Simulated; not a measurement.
**What DFT gives for YbMgPd**

```
Yb Mg Pd
1.0
     7.37270   -0.00617   -0.11177
    -0.00359    4.28783   -0.16725
    -0.13033   -0.33525    8.50627
Yb Mg Pd
4 4 4
Direct
  0.01302 0.23461 0.68207
  0.43842 0.75642 0.15014
  0.54040 0.25160 0.80911
  0.98767 0.75669 0.33172
  0.12232 0.28620 0.07171
  0.36425 0.68868 0.55764
  0.62771 0.20681 0.42771
  0.87598 0.72867 0.93035
  0.28034 0.26821 0.36550
  0.21484 0.74018 0.85070
  0.74018 0.23916 0.08694
  0.74698 0.75836 0.59570
```

The numbers come from plane-wave PAW DFT: a composed functional ({exchange: slater, correlation: pbe}), with U_eff = 2.2 eV on Pd d, U_eff = 7.01 eV on Yb f (all-electron-ortho-atomic projectors), no spin polarisation, 420 eV, 3×4×2 (shifted by 0.5, 0, 0 steps) k points, fermi-dirac occupations (width 0.0252 eV). Nothing was relaxed.

**Charges.** Bader charges in e: Yb +0.99 to +1.03, Mg +1.18 to +1.25, Pd -2.37 to -2.13. In the mean Mg gives up most and Pd takes most.
**Stress.** The pressure is -6.8 GPa (compression positive), so with the atoms held at these fractions the cell would first shrink; the forces are large, so a full relaxation may end otherwise. The principal stresses -9.7, -7.5, -3.1 GPa differ, so its shape would change too.
**Contacts.** Mg–Pd at 2.41 Å: least valence density 0.27 e/Å³ and ELF 0.13 there. Yb–Pd at 2.75 Å: least valence density 0.29 e/Å³ and ELF 0.14 there. Mg–Mg at 2.93 Å: least valence density 0.12 e/Å³ and ELF 0.48 there. These are pseudo-fields; inside the PAW spheres they differ from the all-electron ones.
**Electronic structure.** It is a metal, with about 5.2 states/eV a cell as the mean within 0.25 eV of the Fermi level.
**Forces.** The largest is on Mg6: 1.25 eV/Å, components (0.07, 1.18, 0.41). It makes 155° with the line to a nearest neighbour, Pd9 at 2.41 Å, pointing away from it.

Origin: a strained cell with displaced atoms, so it need not be a known compound. Caveats: no spin polarisation, so a magnetic state may lie lower; the k mesh is coarse if the cell is a metal.

The run behind this (12 atoms in its input) took 3.5 min of wall time on one thread (processor not recorded). The program was a development build.
